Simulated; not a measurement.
An input:

Input:
```yaml
crystal:
  lattice:
    - [-4.7493604055, 4.7493604055, 4.7493604055]
    - [4.7493604055, -4.7493604055, 4.7493604055]
    - [4.7493604055, 4.7493604055, -4.7493604055]
  atoms:
    - { symbol: In, position: [0.25, 0.75, 0.5] }
    - { symbol: In, position: [0.75, 0.25, 0.5] }
    - { symbol: In, position: [0.5, 0.25, 0.75] }
    - { symbol: In, position: [0.5, 0.75, 0.25] }
    - { symbol: In, position: [0.75, 0.5, 0.25] }
    - { symbol: In, position: [0.25, 0.5, 0.75] }
    - { symbol: In, position: [0.0, 0.0, 0.3242303207] }
    - { symbol: In, position: [0.0, 0.0, 0.6757696793] }
    - { symbol: In, position: [0.0, 0.6757696793, 0.0] }
    - { symbol: In, position: [0.0, 0.3242303207, 0.0] }
    - { symbol: In, position: [0.6757696793, 0.6757696793, 0.6757696793] }
    - { symbol: In, position: [0.3242303207, 0.3242303207, 0.3242303207] }
    - { symbol: In, position: [0.6757696793, 0.0, 0.0] }
    - { symbol: In, position: [0.3242303207, 0.0, 0.0] }
    - { symbol: Pd, position: [0.6520221674, 0.6520221674, 0.0] }
    - { symbol: Pd, position: [0.3479778326, 0.3479778326, 0.0] }
    - { symbol: Pd, position: [0.0, 0.6520221674, 0.6520221674] }
    - { symbol: Pd, position: [0.0, 0.3479778326, 0.3479778326] }
    - { symbol: Pd, position: [0.6520221674, 0.0, 0.6520221674] }
    - { symbol: Pd, position: [0.3479778326, 0.0, 0.3479778326] }
kpoints:
  mp_grid: { grid: [6, 6, 6] }
  band_path:
    path:
      - [[0.0, 0.0, 0.0], [0.5, -0.5, 0.5], [0.0, 0.0, 0.5], [0.0, 0.0, 0.0], [0.25, 0.25, 0.25], [0.5, -0.5, 0.5]]  # Γ-H-N-Γ-P-H
      - [[0.25, 0.25, 0.25], [0.0, 0.0, 0.5]]  # P-N
    npoints: 10
hamiltonian:
  xc: r2scan
  pseudopotentials: { kind: paw }
scf:
  n_extra_bands: 40
  convergence: { dr2_threshold: 0.0000000001 }
  occupations: { method: gaussian, width: 0.1 }
checkpoint: { write: metal.run }
output:
  forces: true
  stress: true
  eigenvalues: true
  cutoff_correction: 700 eV
  dos:
    e_range: [-15.0, 12.0]
    de: 0.05
    nscf_kmesh: { grid: [9, 9, 9] }
    projected: { site_lists: { cell: [In, Pd] } }
```

How many symmetry operations and irreducible k-points will the run report?

48 operations, 16 of 216 k-points.

With a cutoff of 500 eV, how many plane waves at Γ?

10833.

It took very roughly 10 core-minutes on shared server cores.

Space group Im-3m. The workflow started from a Materials Project entry (that database holds measured and hypothetical structures alike); the Crystallography Open Database copy checked does not list it. Whether it is the stable phase at ambient conditions was not checked. The cell was relaxed with r²SCAN under the symmetry of its start; whether a distortion lowers the energy is not shown. The run is not spin-polarised.

Potentials: the later of the program's two PAW sets.

The program is a plane-wave DFT code.
